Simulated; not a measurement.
### Question
MoP in space group P-6m2 (No. 187; Mo on 1a, P on 1d) is relaxed with DFT-PBEsol with PAW potentials. What lattice parameters of the conventional cell result?

### Answer
a = 3.207 Å, c = 3.174 Å.

### Question
Is it a metal or does it have a gap at this level?

### Answer
No gap at this level.

Symmetry was held in the PBEsol relaxation. The run is not spin-polarised. Scalar-relativistic: spin–orbit coupling is off unless named, which matters more the heavier the elements.

Potentials: the earlier of the program's two PAW sets. The files were generated under PBE; for other functionals the program regenerates the frozen cores, and for LDA and PBEsol the local potential too.
